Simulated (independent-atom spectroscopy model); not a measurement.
**X-ray reflectivity of HfN / GaP / La₂O₃ / WO₃ / Si**

Simulated: specular X-ray reflectivity by Parratt recursion with Névot-Croce roughness and Henke factors; no beam divergence or background; θ is the grazing angle of incidence, not 2θ. Photon energy 6930.3 eV; layers from the top.

| layer | density (g/cm³) | thickness (nm) | roughness of its top (nm) |
| --- | --- | --- | --- |
| HfN | 11.81 | 3.16 | 0.78 |
| GaP | 3.87 | 8.06 | 0.26 |
| La₂O₃ | 6.47 | 5.98 | 0.14 |
| WO₃ | 7.07 | 6.22 | 0.52 |
| Si | 2.33 | substrate | 0.37 |

(θ (°), log₁₀ R): (0.100, -0.02), (0.150, -0.03), (0.200, -0.04), (0.250, -0.06), (0.300, -0.09), (0.350, -0.19), (0.400, -1.01), (0.450, -0.66), (0.500, -0.70), (0.550, -1.02), (0.600, -0.97), (0.650, -0.98), (0.700, -1.28), (0.750, -1.78), (0.800, -1.69), (0.850, -1.58), (0.900, -1.75), (0.950, -1.98), (1.000, -1.97), (1.050, -1.95), (1.100, -2.15), (1.150, -2.60), (1.200, -2.92), (1.250, -2.79), (1.300, -2.87), (1.350, -3.36), (1.400, -4.02), (1.450, -3.41), (1.500, -3.20), (1.550, -3.30), (1.600, -3.61), (1.650, -4.15), (1.700, -4.60), (1.750, -4.14), (1.800, -3.86), (1.850, -3.87), (1.900, -4.26), (1.950, -5.69), (2.000, -4.48), (2.050, -4.09), (2.100, -4.14), (2.150, -4.49), (2.200, -4.38), (2.250, -3.99), (2.300, -3.85), (2.350, -3.97), (2.400, -4.32), (2.450, -4.80), (2.500, -4.71), (2.550, -4.61)

The reflectivity stays below one half from 0.4° on. Away from its ends the grid shows 10 minima deeper than 0.02 in log₁₀ R, and log₁₀ R is -4.6 at 2.55°.
